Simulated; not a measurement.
**Be3Fe: which magnetic state is lowest?**

These are results of DFT r2SCAN, scalar-relativistic, plane waves, PAW, not measurements.

```xyz
4
Lattice="3.2390 0.0000 0.0000 0.0000 3.2390 0.0000 0.0000 0.0000 3.2390" Properties=species:S:1:pos:R:3 pbc="T T T"
Be    0.0000    1.6195    1.6195
Be    1.6195    0.0000    1.6195
Be    1.6195    1.6195    0.0000
Fe    0.0000    0.0000    0.0000
```

| Quantity | Value |
| --- | --- |
| plane-wave cutoff | 500 eV |
| Γ-centred k-mesh | 14×14×14 |
| occupation rule | Gaussian smearing, 0.1 eV |
| list of starting moments (μB, in atom order) | 0 0 0 4 |
| check for lower electronic states after the SCF | off |

All runs keep this geometry, which isn't relaxed for the lowest state (largest force there 0.000 eV/Å, pressure 0.6 GPa) and needn't be a stable compound; relaxing each order can shift differences of a few meV. A propagation vector, in units of the reciprocal vectors, doubles the cell, which takes an equally dense mesh. r2SCAN tends to overstate moments in metals, so a weak moment here may be absent in the real material. Site moments are spin moments in atom-centred spheres that scale with the neighbour distance. The states are those that the runs reached from these starts; a lower one can exist.

**Question.** Starts tried: no spin; ferromagnetic; antiferromagnetic, doubled cell, propagation vector (0, 0, 1/2). Which state comes out lowest, and what are the moments?

**Answer.** The lowest state is ferromagnetic, reached from the start “ferromagnetic”, with site moments (μB) Fe +1.85.

```csv
start,ends,energy above lowest (meV/atom),site moments (μB),gap on mesh (eV),P (GPa)
no spin,non-magnetic,161,none over 0.05,metal,-5.1
ferromagnetic,ferromagnetic,0.00,Fe +1.85,metal,0.6
"antiferromagnetic, doubled cell, propagation vector (0, 0, 1/2)",antiferromagnetic,51.7,"Fe +1.62, Fe -1.62",metal,0.5
```

Cost: 3 runs of about 1.7 core-minutes in all, on Arm Neoverse V2 (shared hosts).